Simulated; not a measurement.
Unnamed-code input:

Unnamed-code input:
```yaml
crystal:
  lattice:
    - [3.4520797901, -2.1052627262, 0.0]
    - [3.4520797901, 2.1052627262, 0.0]
    - [0.0, 0.0, 8.6987014052]
  atoms:
    - { symbol: Br, position: [0.6427311355, 0.3572688645, 0.3836607505] }
    - { symbol: Br, position: [0.8572688645, 0.1427311355, 0.8836607505] }
    - { symbol: Br, position: [0.1427311355, 0.8572688645, 0.1163392495] }
    - { symbol: Br, position: [0.3572688645, 0.6427311355, 0.6163392495] }
kpoints:
  mp_grid: { grid: [8, 8, 4] }
hamiltonian:
  xc: r2scan
  dispersion: d4
  pseudopotentials: { kind: paw }
scf:
  occupations: { method: gaussian, width: 0.01 }
relax:
  f_tol: 0.01
  max_steps: 60
  cell: { stress_tol: 0.008 }
output: { eigenvalues: true }
```

Output (shortened):

```
Relaxation: its limit of steps is 60 (relax.max_steps)
Pseudopotentials: kind: paw
Pseudopotential: Br, paw, valence charge 7
Functional definition: r2SCAN
Crystal: 4 atoms, lattice volume = 126.436 Å³
Basis set: ecut = 500 eV, 3245 PW (Γ), exchange–correlation on 120×120×256 points (64 copies of the dense FFT grid, shifted against one another)
Bands: 18, of which v1, the nominal top of the filled ones, is band 14 counted from 1 (13 counted from 0)
Symmetry: 8 space group operations
Space group: Cmce (ITA 64), of the structure as read, at distance tolerance 5.0e-5 Å
k-points: 63 of 256
PAW frozen core: Br, regenerated for the run's functional
Initial wavefunctions: pseudopotential atomic-orbital guess
Eigensolver: davidson
Functional: x = r2scan, c = r2scan; τ floored in thin density (d = 2e-4 eV/Å³)
all-band conjugate gradients solve this SCF's bands
SCF 1 converged in 6 iterations: F = -11171.805032 eV  dr2 = 5.31e-9
relax step   1: F+E_penalty+E_count = -11171.80503210 eV  Δ(F+E_penalty+E_count) = +0.000e0 eV  max|allowed force component| = 1.267e-3 eV/Å  Δτ_max = 0.0000 Å  P = -0.004 GPa  Ω = 126.436 Å³  (6 SCF iters, dr2 threshold 1.00e-7 eV, accepted)
density extrapolation: transplant  |δρ|_rms = 3.223e-2 e/Å³  SAD shift = 3.579e-4 e/Å³
Crystal: 4 atoms, lattice volume = 126.403 Å³
Initial density: handed on by an earlier stage of this run
Initial wavefunctions: those handed on with the density
SCF 2 converged in 5 iterations: F = -11171.805040 eV  dr2 = 3.26e-11
relax step   2: F+E_penalty+E_count = -11171.80503951 eV  Δ(F+E_penalty+E_count) = -7.403e-6 eV  max|allowed force component| = 1.349e-3 eV/Å  Δτ_max = 0.0006 Å  P = -0.004 GPa  Ω = 126.403 Å³  energy of the carried Pulay correction = +4.335e-6 eV  (5 SCF …
density extrapolation: transplant  |δρ|_rms = 3.224e-2 e/Å³  SAD shift = 1.334e-4 e/Å³
Crystal: 4 atoms, lattice volume = 126.370 Å³
SCF 3 converged in 4 iterations: F = -11171.805046 eV  dr2 = 1.22e-10
relax step   3: F+E_penalty+E_count = -11171.80504585 eV  Δ(F+E_penalty+E_count) = -6.349e-6 eV  max|allowed force component| = 1.119e-3 eV/Å  Δτ_max = 0.0002 Å  P = +0.003 GPa  Ω = 126.370 Å³  energy of the carried Pulay correction = +8.869e-6 eV  (4 SCF …
density extrapolation: transplant  |δρ|_rms = 3.224e-2 e/Å³  SAD shift = 1.063e-4 e/Å³
Crystal: 4 atoms, lattice volume = 126.364 Å³
SCF 4 converged in 4 iterations: F = -11171.805048 eV  dr2 = 1.05e-10
relax step   4: F+E_penalty+E_count = -11171.80504819 eV  Δ(F+E_penalty+E_count) = -2.334e-6 eV  max|allowed force component| = 7.486e-4 eV/Å  Δτ_max = 0.0002 Å  P = +0.004 GPa  Ω = 126.364 Å³  energy of the carried Pulay correction = +9.719e-6 eV  (4 SCF …
density extrapolation: transplant  |δρ|_rms = 3.224e-2 e/Å³  SAD shift = 3.440e-4 e/Å³
Crystal: 4 atoms, lattice volume = 126.371 Å³
SCF 5 converged in 5 iterations: F = -11171.805050 eV  dr2 = 1.82e-11
relax step   5: F+E_penalty+E_count = -11171.80505010 eV  Δ(F+E_penalty+E_count) = -1.912e-6 eV  max|allowed force component| = 1.981e-4 eV/Å  Δτ_max = 0.0006 Å  P = +0.003 GPa  Ω = 126.371 Å³  energy of the carried Pulay correction = +8.662e-6 eV  (5 SCF …
Crystal: 4 atoms, lattice volume = 126.371 Å³
Initial wavefunctions: pseudopotential atomic-orbital guess (no wavefunctions were taken with the density)
SCF 6 converged in 6 iterations: F = -11171.805040 eV  dr2 = 8.28e-14
relax step   6: F+E_penalty+E_count = -11171.80504046 eV  Δ(F+E_penalty+E_count) = +9.637e-6 eV  max|allowed force component| = 1.981e-4 eV/Å  Δτ_max = 0.0000 Å  P = +0.003 GPa  Ω = 126.371 Å³  stress off target by 5.14e-3 GPa  SCF on the basis re-selected at …
SCF converged after 6 iterations
Stability not checked: this state was not tested for a lower state beside it, because too few of the mixer's solves of this state at the end of the SCF gave a …
Free energy (F): -11171.805040 eV
Harris-Foulkes:  -11171.805040 eV  (|F-HF|=5.46e-12)
Internal energy: -11171.805040 eV  (E = F + TS)
E sigma→0 (E₀):  -11171.805040 eV
Fermi energy:    2.759673 eV
--- Per-component energies (eV) ---
  E_band       = -110.610941
  E_kinetic    = 528.659714
  E_local      = -885.018325  (includes V_loc(G=0)·N_el)
  E_nonlocal   = 279.707220
  E_hartree    = 218.671501
  E_xc         = -996.356739
  E_vxc        = -449.705193  (∫ρ·V_xc dr)
  E_paw        = -9082.402137  (= ΣΔE_a)
  E_vpaw       = -44.391055  (= ΣTr[D̂ρ^β])
  E_aug_tail   =  0.000000  (compensation charges beyond the density's cutoff)
  E_vtau       = 22.793694  (kinetic-family band-sum trace: ∫τ·v_τ [+ j·A + Jᵃ·Aᵃ] dr)
  E_ewald      = -1234.055001
  E_disp       = -0.378499  (pairwise vdW)
  E_core_change = -0.632775  (= ΣΔE_core)
  E_smearing   =  0.000000  (= −TS)
  E_closure    = 0.000000  (closes the sum)
  Σ components = -11171.805040   (vs F -11171.805040, Δ=0.00e0)
--- Forces (eV/Å), atoms counted from 1 ---
  atom   1  Br     0.00000000    -0.00016416     0.00019811
  atom   2  Br     0.00000000     0.00016416     0.00019811
  atom   3  Br     0.00000000    -0.00016416    -0.00019811
  atom   4  Br     0.00000000     0.00016416    -0.00019811
  max |Σ_I F_I| component: 1.39e-17 eV/Å
--- Stress (GPa, compression-positive) ---
        0.001428       0.000000       0.000000
        0.000000       0.001340       0.000000
        0.000000       0.000000       0.005143
  P = ⅓ Tr σ = 0.0026 GPa (0.026 kbar)
  The stress holds the Pulay correction. Without it, at fixed plane waves, as pw.x and ABINIT print it: P = -0.0191 GPa
  The stress includes an estimate of the error left by incomplete SCF convergence (largest component 0.0000 GPa).
--- Band table (eV; the first three rows and the last of 63) ---
  k-point 0: bands = ["-14.6260", "-14.0608", "-12.1333", "-11.0066", "-3.3969", "-1.8388", "-0.2740", "-0.0696", "0.0385", "0.3329", "0.6374", "1.3976", "1.5995", "1.9236", "3.6019", "4.6306", "8.5216", "9.1181"]
  k-point 1: bands = ["-14.5629", "-14.1730", "-11.9472", "-11.1616", "-3.2038", "-2.1435", "-0.1655", "0.0747", "0.1737", "0.2806", "0.5483", "1.2389", "1.6564", "1.8834", "3.6925", "4.4106", "8.7271", "9.2015"]
  k-point 2: bands = ["-14.3902", "-14.3902", "-11.5410", "-11.5410", "-2.7157", "-2.7157", "0.1049", "0.1049", "0.1701", "0.1701", "0.8306", "0.8306", "1.7778", "1.7778", "3.9913", "3.9913", "9.0926", "9.0926"]
  k-point 62: bands = ["-14.1681", "-14.1681", "-11.4155", "-11.4155", "-2.6798", "-2.6798", "-1.7170", "-1.7170", "-0.1925", "-0.1925", "0.6909", "0.6909", "0.9291", "0.9291", "3.8932", "3.8932", "10.3916", "10.3916"]
  band table: 18 of 18 bands, residual norms ≤ 1.0e-3 eV
--- Relaxed structure (5 steps of the walk, 5 accepted, 1 SCFs on fresh bases) ---
  F+E_penalty+E_count = -11171.80504046 eV   max|allowed force component| = 1.981e-4 eV/Å   (the final SCF, on the basis selected at the relaxed cell)
to start a new deck from the relaxed geometry:
  cell:  # Å, volume = 126.3713 Å³
    - [3.4524758543885063, -2.102427744684085, 0.0]
    - [3.4524758543885063, 2.102427744684085, 0.0]
    - [0.0, -3.0292316399887205e-19, 8.704958241413644]
  atoms:
    - { symbol: Br, position: [0.6426457745795042, 0.3573542254204957, 0.3836660311063126] }
    - { symbol: Br, position: [0.8573542254204956, 0.14264577457950417, 0.8836660311063127] }
    - { symbol: Br, position: [0.14264577457950417, 0.8573542254204956, 0.11633396889368725] }
    - { symbol: Br, position: [0.3573542254204957, 0.6426457745795042, 0.6163339688936871] }
```

Cost: about 2.7 core-minutes (a rough figure) on shared cores.

Symmetry was held in the r²SCAN+D4 relaxation. The substance is a gas or liquid at ambient conditions; this is its low-temperature solid. Spin–orbit coupling is left out wherever it is not named.

Potentials: the later of the program's two PAW sets.

The unnamed code is a plane-wave DFT program.
